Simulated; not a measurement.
A starting guess for B:

```xyz
4
Lattice="-2.3127 2.3127 2.3127 2.3127 -2.3127 2.3127 2.3127 2.3127 -2.3127" Properties=species:S:1:pos:R:3 pbc="T T T"
B      1.7345     0.5782    -0.5782
B      0.5782    -0.5782     1.7345
B     -0.5782     1.7345     0.5782
B      0.5782     0.5782     0.5782
```

**Question.** What pressure does plane-wave PAW r²SCAN find here?

**Answer.** 1.0 GPa.

**Question.** Cell and atoms are relaxed under the start's symmetry. What changes?

**Answer.** The volume grows by 0.9 % and the energy changes by 0 meV/atom; space group I4_132. Structure at the end of this first relaxation, on a coarse k-mesh:
```xyz
4
Lattice="-2.3196 2.3196 2.3196 2.3196 -2.3196 2.3196 2.3196 2.3196 -2.3196" Properties=species:S:1:pos:R:3 pbc="T T T"
B      1.7397     0.5799    -0.5799
B      0.5799    -0.5799     1.7397
B     -0.5799     1.7397     0.5799
B      0.5799     0.5799     0.5799
```

The start of the workflow was typed in or built on a structure type; neither database checked (COD, Materials Project) lists it. It is not the phase usual at ambient conditions (space group No. 166). The cell was relaxed with r²SCAN under the symmetry of its start; whether a distortion lowers the energy is not shown.

Potentials: the later of the program's two PAW sets.
